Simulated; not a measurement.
Ribbons are cut from the relaxed SiC monolayer (P-6m2, bond 1.78 Å, gap on the mesh 2.53 eV); N counts dimer lines (armchair) or zigzag chains, and the edge energy is per length, the mean of both edges over the sheet. Caps count from half an H2 molecule.

All numbers below come from an electronic-structure code, DFT PBEsol, scalar-relativistic, plane waves, PAW.

Cutoff 420 eV, Gaussian smearing of 0.05 eV, energies at zero smearing, symmetry of each start kept, no spin polarisation.

| start | atoms | k mesh | edge energy (eV/Å) | period (Å) | gap on the mesh (eV) |
| --- | --- | --- | --- | --- | --- |
| armchair, N = 6 with H caps | 16 | 1×1×6 | 0.095 | 5.369 | 2.39 |
| armchair, N = 4 with H caps | 12 | 1×1×6 | 0.095 | 5.385 | 2.49 |
| armchair, N = 7 with H caps | 18 | 1×1×6 | 0.096 | 5.365 | 2.37 |

Cost: 3 runs of about 5.3 core-minutes in all, on Arm Neoverse V1 (shared hosts).